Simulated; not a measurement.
**Question.** CrAgS2 in space group R3m (No. 160; Cr on 3a, Ag on 3a, S on 3a, S on 3a) is relaxed with PBE in a plane-wave PAW code. What lattice parameters of the conventional cell result?

**Answer.** a = 3.544 Å, c = 20.365 Å.

These are the values of the symmetrised cell.

**Question.** Give the free coordinates with the occupied sites.

**Answer.** In one choice of origin and axes:

```tsv
atom	site	symmetry	x	y	z
Cr	3a	3m	0.0000	0.0000	0.9992
Ag	3a	3m	0.0000	0.0000	0.8458
S	3a	3m	0.0000	0.0000	0.2669
S	3a	3m	0.0000	0.0000	0.7266
```

**Question.** Is it a metal or does it have a gap at this level?

**Answer.** A gap of 0.77 eV, indirect.

The first step of the workflow began from a Materials Project structure, measured or hypothetical; the Crystallography Open Database files this formula in space group No. 160, but the cells were not matched. Whether it is the stable phase at ambient conditions was not checked. The PBE relaxation kept the symmetry of its start; whether a distortion lowers the energy is not shown. The final state is ferromagnetic, chosen from 4 collinear starts compared on coarse meshes (ties went to the first, and starts can fall back to one state), not a proven ground state. No Hubbard U is applied. Scalar-relativistic: spin–orbit coupling is off unless named, which matters more the heavier the elements.

Potentials: the later of the program's two PAW sets.
